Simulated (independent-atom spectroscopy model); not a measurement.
Simulated ion backscattering from a thin film (Rutherford cross sections with L'Ecuyer screening, mean atomic weights, no energy loss or resonances); ideal resolution, and atoms about as light as the ion give no peak. Conditions: 0.2 MeV ¹H ions, scattering angle 160°.

Question: Which composition gives this spectrum?

```
energy (keV)  relative intensity
       139.2                 1.6
       187.1                25.3
       195.5               100.0
```

In this model the signal per atom, relative to the largest, is 0.00539 for the peak at 139.2, 0.169 for the peak at 187.1, 1.00 for the peak at 195.5.

A. Yb₂Ni₂₁B₆
B. Yb₃Ni₇B₂
C. Yb₂Ni₃B₆
D. YbNi₄B

Answer: C. Assignments: 139.2 B, 187.1 Ni, 195.5 Yb. Intensity over signal per atom gives B 1.6/0.00539 ≈ 300, Ni 25.3/0.169 ≈ 150, Yb 100.0/1.00 ≈ 100, in the ratio 6 : 3 : 2.
